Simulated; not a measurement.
hypothetical ZrSe2 (fluorite)

```
CELL_PARAMETERS angstrom
      0.00000     3.25375     3.25375
      3.25375     0.00000     3.25375
      3.25375     3.25375     0.00000
ATOMIC_POSITIONS crystal
  Zr 0.00000 0.00000 0.00000
  Se 0.25000 0.25000 0.25000
  Se 0.75000 0.75000 0.75000
```

The slice is a {100} plane (indices of the conventional cell) through the point (0.000, 0.000, 0.000) (fractional), spanned by u = [100] and v = [0 1 -1] in vectors of this cell: u (4.60 Å) and v (4.60 Å, at 90° to u). It covers one period; positions are fractions (u, v).

Method: PBEsol (plane waves to 420 eV, PAW, scalar-relativistic). k mesh 12×12×12. These are valence fields of a PAW run, semicore shells included where kept as valence: close to a nucleus they are smooth pseudo fields. ZrSe2 is run without spin polarisation. ZrSe2 was placed on the fluorite prototype; in this space group it isn't among the measured cells at hand, so it is a hypothetical phase, unless it forms under other conditions; the measured ambient cells at hand have space group No. 164. ZrSe2 was relaxed with its symmetry unable to fall.

Task: Sketch the valence electron density on this plane as a map.

Result: 
| v \ u | 0.00 | 0.12 | 0.25 | 0.38 | 0.50 | 0.62 | 0.75 | 0.88 |
|---|---|---|---|---|---|---|---|---|
| 0.94 | 0.6 | 0.4 | -0.6 | -0.9 | -0.8 | -0.9 | -0.6 | 0.4 |
| 0.84 | 0.3 | -0.1 | -1.0 | -1.0 | -1.0 | -1.0 | -1.0 | -0.1 |
| 0.75 | -0.5 | -0.8 | -1.2 | -1.4 | -1.3 | -1.4 | -1.2 | -0.8 |
| 0.66 | -0.8 | -1.0 | -1.3 | -1.6 | -1.7 | -1.6 | -1.3 | -1.0 |
| 0.56 | -0.8 | -1.0 | -1.3 | -1.8 | -1.9 | -1.8 | -1.3 | -1.0 |
| 0.47 | -0.8 | -1.0 | -1.3 | -1.8 | -2.0 | -1.8 | -1.3 | -1.0 |
| 0.38 | -0.8 | -1.0 | -1.4 | -1.7 | -1.8 | -1.7 | -1.4 | -1.0 |
| 0.28 | -0.7 | -0.9 | -1.3 | -1.4 | -1.5 | -1.4 | -1.3 | -0.9 |
| 0.19 | 0.0 | -0.4 | -1.1 | -1.1 | -1.1 | -1.1 | -1.1 | -0.4 |
| 0.09 | 0.6 | 0.3 | -0.7 | -0.9 | -0.9 | -0.9 | -0.7 | 0.3 |
| 0.00 | 0.4 | 0.5 | -0.5 | -0.8 | -0.8 | -0.8 | -0.5 | 0.5 |

Values: log₁₀ of the valence density in e/Å³. The scale is logarithmic, as a density can span decades between atoms and voids.
